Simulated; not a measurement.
TiPbO$_{3}$ (tetragonal-perovskite type, space group P4mm)

```xyz
5
Lattice="3.8384 0.0000 0.0000 0.0000 3.8384 0.0000 0.0000 0.0000 4.7844" Properties=species:S:1:pos:R:3 pbc="T T T"
Ti     1.9192     1.9192     2.3021
Pb     0.0000     0.0000     0.1923
O      1.9192     1.9192     4.0420
O      1.9192     0.0000     1.7697
O      0.0000     1.9192     1.7697
```

This relaxed cell (volume V₀) is scaled evenly in all directions, its shape held. The atoms relax within the cell's symmetry.

Method: PBE (plane waves to 420 eV, PAW, scalar-relativistic). k mesh 9×9×7 (Γ-centred), Fermi-Dirac smearing 0.05 eV. The energy includes the smearing's −TS. Stress and pressure are positive under compression. Some relaxations began with atoms very close together and may have settled on another branch. Spin-orbit coupling is left out, though Pb is heavy. The PAW data are the program's earlier set. TiPbO3 is run without spin polarisation. TiPbO3 was relaxed with its symmetry unable to fall. The zero of ΔE is the relaxed starting cell.

| V/V₀ | ΔE (kJ/mol of atoms) | P (GPa) |
|---|---|---|
| 0.900 | 4.40 | 11.7 |
| 0.920 | [?] | 8.7 |
| 0.940 | 1.43 | 6.0 |
| 0.960 | [?] | 3.8 |
| 0.980 | [?] | 1.7 |
| 1.000 | 0.00 | 0.0 |
| 1.020 | [?] | -1.5 |
| 1.040 | 0.49 | -2.8 |
| 1.060 | 1.07 | -3.9 |
| 1.080 | 1.81 | -4.9 |
| 1.100 | 2.70 | -5.7 |

**Question.** What belongs in the gaps?

**Answer.** 
- 0.920, ΔE (kJ/mol of atoms): 2.67
- 0.960, ΔE (kJ/mol of atoms): 0.60
- 0.980, ΔE (kJ/mol of atoms): 0.14
- 1.020, ΔE (kJ/mol of atoms): 0.13

(A scan under strain: stresses follow from slopes of the energy per volume, elastic moduli from its curvatures.)
